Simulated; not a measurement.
BeS (zinc blende, F-43m) at seven volumes, PBE (plane waves, PAW), scaled uniformly. One row is withheld.

```
V (Å³/atom)  P (GPa)  gap on the k-mesh (eV)
-----------  -------  ----------------------
13.188         10.47                    2.92
13.622          6.46                    3.00
14.057          3.00                    3.08
14.492          0.00                    3.15
14.927             ?                       ?
15.361         -4.85                    3.26
15.796         -6.80                    3.31
```

Task: Fit the shown pressures and predict the withheld one.

Result: P = (3/2)B₀(x^(7/2) − x^(5/2))[1 + (3/4)(B′ − 4)(x − 1)] with x = (V₀/V)^(2/3). Least squares on the six rows gives V₀ = 14.492 Å³/atom, B₀ = 92.9 GPa, B′ = 3.79. At V = 14.927, x = 0.9805 and P = -2.60 GPa. The run itself gave -2.60 GPa.

Task: Do the same for the gap.

Result: A parabola in y = ln(V/V₀) gives E_g = 3.15 + (2.1)y + (-3)y² eV; at y = 0.0296 that is 3.21 eV. The run gave 3.21 eV.

Symmetry was held in the PBE relaxation. The volume moved by 29 % from the start of the relaxation.

Potentials: the later of the program's two PAW sets.
